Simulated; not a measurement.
A run. Input:

Input:
```yaml
crystal:
  lattice:
    - [4.0272, 0.0, 0.0]
    - [0.0, 4.0272, 0.0]
    - [0.0, 0.0, 4.0272]
  atoms:
    - { symbol: Sc, position: [0.0, 0.0, 0.0] }
    - { symbol: Pd, position: [0.0, 0.5, 0.5] }
    - { symbol: Pd, position: [0.5, 0.0, 0.5] }
    - { symbol: Pd, position: [0.5, 0.5, 0.0] }
    - { symbol: N, position: [0.5, 0.5, 0.5] }
kpoints:
  mp_grid: { grid: [6, 6, 6] }
basis: { xc_grid: 2 }
hamiltonian:
  xc: pbe
  pseudopotentials: { kind: paw }
scf:
  occupations: { method: gaussian, width: 0.05 }
relax:
  f_tol: 0.02
  max_steps: 150
  cell: {}
output: { eigenvalues: true }
```

Output (shortened):

```
Pseudopotential: Sc, paw, valence charge 11
Pseudopotential: Pd, paw, valence charge 18
Pseudopotential: N, paw, valence charge 5
Functional definition: PBE
Crystal: 5 atoms, lattice volume = 65.314 Å³
Basis set: ecut = 420 eV, 1309 PW (Γ), exchange–correlation on 54×54×54 points (8 copies of the dense FFT grid, shifted against one another)
Bands: 42, of which v1, the nominal top of the filled ones, is band 35 counted from 1 (34 counted from 0)
Symmetry: 48 space group operations
Space group: Pm-3m (ITA 221), of the structure as read, at distance tolerance 4.0e-5 Å
k-points: 20 of 216
SCF 1 converged in 6 iterations: F = -23438.738795 eV  dr2 = 9.81e-8
relax step   1: F+E_penalty+E_count = -23438.73879507 eV  Δ(F+E_penalty+E_count) = +0.000e0 eV  max|allowed force component| = 0.0 eV/Å  Δτ_max = 0.0000 Å  P = +27.878 GPa  Ω = 65.314 Å³  (6 SCF iters, dr2 threshold 1.00e-7 eV, accepted)
Crystal: 5 atoms, lattice volume = 75.236 Å³
Basis set: ecut = 420 eV, 1419 PW (Γ), exchange–correlation on 54×54×54 points (8 copies of the dense FFT grid, shifted against one another)
SCF 2 converged in 7 iterations: F = -23439.397245 eV  dr2 = 4.83e-8
relax step   2: F+E_penalty+E_count = -23439.39724473 eV  Δ(F+E_penalty+E_count) = -6.584e-1 eV  max|allowed force component| = 0.0 eV/Å  Δτ_max = 0.0000 Å  P = -2.370 GPa  Ω = 75.236 Å³  energy of the carried Pulay correction = -1.254e-2 eV  (7 SCF iters, …
Crystal: 5 atoms, lattice volume = 74.352 Å³
SCF 3 converged in 6 iterations: F = -23439.406311 eV  dr2 = 6.96e-9
relax step   3: F+E_penalty+E_count = -23439.40631122 eV  Δ(F+E_penalty+E_count) = -9.066e-3 eV  max|allowed force component| = 0.0 eV/Å  Δτ_max = 0.0000 Å  P = -0.514 GPa  Ω = 74.352 Å³  energy of the carried Pulay correction = -1.150e-2 eV  (6 SCF iters, …
Crystal: 5 atoms, lattice volume = 74.121 Å³
SCF 4 converged in 6 iterations: F = -23439.406964 eV  dr2 = 6.17e-10
relax step   4: F+E_penalty+E_count = -23439.40696422 eV  Δ(F+E_penalty+E_count) = -6.530e-4 eV  max|allowed force component| = 0.0 eV/Å  Δτ_max = 0.0000 Å  P = -0.008 GPa  Ω = 74.121 Å³  energy of the carried Pulay correction = -1.122e-2 eV  (6 SCF iters, …
Crystal: 5 atoms, lattice volume = 74.121 Å³
Basis set: ecut = 420 eV, 1419 PW (Γ), exchange–correlation on 60×60×60 points (8 copies of the dense FFT grid, shifted against one another)
SCF 5 converged in 6 iterations: F = -23439.423512 eV  dr2 = 1.24e-11
relax step   5: F+E_penalty+E_count = -23439.42351196 eV  Δ(F+E_penalty+E_count) = -1.655e-2 eV  max|allowed force component| = 0.0 eV/Å  Δτ_max = 0.0000 Å  P = +0.246 GPa  Ω = 74.121 Å³  stress off target by 2.46e-1 GPa  SCF on the basis re-selected at this …
Crystal: 5 atoms, lattice volume = 74.233 Å³
SCF 6 converged in 6 iterations: F = -23439.423471 eV  dr2 = 1.98e-10
relax step   6: F+E_penalty+E_count = -23439.42347071 eV  Δ(F+E_penalty+E_count) = +4.124e-5 eV  max|allowed force component| = 0.0 eV/Å  Δτ_max = 0.0000 Å  P = +0.006 GPa  Ω = 74.233 Å³  energy of the carried Pulay correction = -1.291e-4 eV  (6 SCF iters, …
Crystal: 5 atoms, lattice volume = 74.233 Å³
SCF 7 converged in 9 iterations: F = -23439.423535 eV  dr2 = 1.94e-14
relax step   7: F+E_penalty+E_count = -23439.42353467 eV  Δ(F+E_penalty+E_count) = -6.396e-5 eV  max|allowed force component| = 0.0 eV/Å  Δτ_max = 0.0000 Å  P = +0.006 GPa  Ω = 74.233 Å³  stress off target by 6.36e-3 GPa  SCF on the basis re-selected at this …
SCF converged after 9 iterations
Stability not checked: this state was not tested for a lower state beside it, because too few of the mixer's solves of this state at the end of the SCF gave a …
Free energy (F): -23439.423535 eV
Harris-Foulkes:  -23439.423535 eV  (|F-HF|=3.64e-12)
Internal energy: -23439.422131 eV  (E = F + TS)
E sigma→0 (E₀):  -23439.422833 eV
Entropy (-TS):   -0.001404 eV (-0.281 meV/atom)
Fermi energy:    16.516231 eV
--- Per-component energies (eV) ---
  E_band       = -692.251461
  E_kinetic    = 1930.519554
  E_local      = -7252.086351  (includes V_loc(G=0)·N_el)
  E_nonlocal   = 777.477171
  E_hartree    = 2907.123937
  E_xc         = -670.428990
  E_vxc        = -840.477041  (∫ρ·V_xc dr)
  E_paw        = -12332.428608  (= ΣΔE_a)
  E_vpaw       = -1121.933329  (= ΣTr[D̂ρ^β])
  E_aug_tail   = 0.000658  (compensation charges beyond the density's cutoff)
  E_ewald      = -8799.599503
  E_smearing   = -0.001404  (= −TS)
  E_closure    = 0.000000  (closes the sum)
  Σ components = -23439.423535   (vs F -23439.423535, Δ=0.00e0)
--- Forces (eV/Å), atoms counted from 1 ---
  atom   1  Sc     0.00000000     0.00000000     0.00000000
  atom   2  Pd     0.00000000     0.00000000     0.00000000
  atom   3  Pd     0.00000000     0.00000000     0.00000000
  atom   4  Pd     0.00000000     0.00000000     0.00000000
  atom   5  N      0.00000000     0.00000000     0.00000000
  max |Σ_I F_I| component: 0.0 eV/Å
--- Stress (GPa, compression-positive) ---
        0.006359       0.000000       0.000000
        0.000000       0.006359       0.000000
        0.000000       0.000000       0.006359
  P = ⅓ Tr σ = 0.0064 GPa (0.064 kbar)
--- Band table (eV; the first three rows and the last of 20) ---
  k-point 0: bands = ["-68.2378", "-68.2183", "-68.2183", "-34.2144", "-34.1587", "-34.1587", "-34.1587", "-33.8766", "-33.8766", "-33.8766", "-33.8737", "-33.8737", "-33.8737", "-12.7856", "-12.7856", "-12.7856", "0.2740", "10.2550", "11.6719", "11.6719", …
  k-point 1: bands = ["-68.2367", "-68.2194", "-68.2183", "-34.2187", "-34.1569", "-34.1569", "-34.1548", "-33.8775", "-33.8775", "-33.8766", "-33.8745", "-33.8745", "-33.8739", "-12.7904", "-12.7860", "-12.7860", "0.3820", "10.4599", "11.4726", "11.5404", …
  k-point 2: bands = ["-68.2337", "-68.2224", "-68.2183", "-34.2258", "-34.1532", "-34.1532", "-34.1485", "-33.8807", "-33.8807", "-33.8766", "-33.8750", "-33.8750", "-33.8744", "-12.7999", "-12.7868", "-12.7868", "0.6149", "10.0464", "11.2033", "11.3284", …
  k-point 19: bands = ["-68.2247", "-68.2247", "-68.2247", "-34.2645", "-34.2128", "-34.0857", "-34.0857", "-33.9347", "-33.9347", "-33.9347", "-33.8318", "-33.8318", "-33.8318", "-12.7963", "-12.7963", "-12.7963", "1.7644", "8.7581", "8.7581", "8.7581", …
--- Relaxed structure (5 steps of the walk, 5 accepted, 2 SCFs on fresh bases) ---
  F+E_penalty+E_count = -23439.42353467 eV   max|allowed force component| = 0.0 eV/Å   (the final SCF, on the basis selected at the relaxed cell)
  cell:  # Å, volume = 74.2330 Å³
    - [4.202737965428646, 0.0, 0.0]
    - [0.0, 4.202737965428646, 0.0]
    - [0.0, 0.0, 4.202737965428646]
  atoms:
    - { symbol: Sc, position: [0.0, 0.0, 0.0] }
    - { symbol: Pd, position: [0.0, 0.5, 0.5] }
    - { symbol: Pd, position: [0.5, 0.0, 0.5] }
    - { symbol: Pd, position: [0.5, 0.5, 0.0] }
    - { symbol: N, position: [0.5, 0.5, 0.5] }
```

Cost: very roughly 28 core-seconds on shared cores.

The start of the workflow was typed in or built on a structure type; neither database checked (COD, Materials Project) lists it. Whether it is the stable phase at ambient conditions was not checked. Symmetry was held in the PBE relaxation; whether a distortion lowers the energy is not shown. The run is not spin-polarised. Scalar-relativistic: spin–orbit coupling is off unless named, which matters more the heavier the elements.

Potentials: the later of the program's two PAW sets.

The program is a plane-wave DFT code.
